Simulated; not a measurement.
Ca$_{2}$ZnN$_{2}$ in space group I4/mmm (No. 139; Zn on 2a, Ca on 4e, N on 4e) under volume change, the unnamed program at the PBE level (PAW), shape and atoms relaxed at each volume.

```
V (Å³/atom)  E − E(relaxed) (meV/atom)  P (GPa)
-----------  -------------------------  -------
14.802                               ?        ?
15.290                            16.1     5.58
15.778                             3.8     2.56
16.266                             0.0     0.00
16.754                             3.4    -2.16
17.242                            12.8    -3.99
17.730                               ?        ?
```

Complete the blanks.


- 14.802, E − E(relaxed) (meV/atom): 38.3
- 14.802, P (GPa): 9.14
- 17.730, E − E(relaxed) (meV/atom): 27.3
- 17.730, P (GPa): -5.50

What does a third-order Birch–Murnaghan fit give for V₀, B₀ and B′?

V₀ = 16.27 Å³/atom, B₀ = 78.0 GPa, B′ = 4.6.

The workflow started from an entry of the Crystallography Open Database (COD). Whether it is the stable phase at ambient conditions was not checked. The PBE relaxation kept the symmetry of its start; its stability against distortions is not shown here.

Potentials: the later of the program's two PAW sets.
